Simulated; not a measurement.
SrP:
```yaml
crystal:
  lattice:
    - [8.07680, 0.00000, 0.00000]
    - [-4.03840, 6.99472, 0.00000]
    - [0.00000, 0.00000, 6.05115]
  atoms:
    - { symbol: Sr, position: [0.00000, 0.64021, 0.50000] }
    - { symbol: Sr, position: [0.64021, 0.00000, 0.50000] }
    - { symbol: Sr, position: [0.35979, 0.35979, 0.50000] }
    - { symbol: Sr, position: [0.00000, 0.30515, 0.00000] }
    - { symbol: Sr, position: [0.30515, 0.00000, 0.00000] }
    - { symbol: Sr, position: [0.69485, 0.69485, 0.00000] }
    - { symbol: P, position: [0.66667, 0.33333, 0.19120] }
    - { symbol: P, position: [0.66667, 0.33333, 0.80880] }
    - { symbol: P, position: [0.33333, 0.66667, 0.19120] }
    - { symbol: P, position: [0.33333, 0.66667, 0.80880] }
    - { symbol: P, position: [0.00000, 0.00000, 0.68620] }
    - { symbol: P, position: [0.00000, 0.00000, 0.31380] }
```

Relaxed with r²SCAN.

Give charges and volumes of the independent atoms from Bader basins, DFT-r²SCAN with PAW potentials.



```csv
atom,Bader charge (e),Bader volume (Å³)
Sr1,+1.43,21.2
Sr4,+1.40,20.2
P7,-1.42,36.4
P11,-1.41,36.0
```

Space group P-62m. The first step of the workflow began from a Materials Project structure, measured or hypothetical; the Crystallography Open Database files this formula in space group No. 189, but the cells were not matched. Whether it is the stable phase at ambient conditions was not checked. Symmetry was held in the r²SCAN relaxation; its stability against distortions is not shown here.

Potentials: the later of the program's two PAW sets.
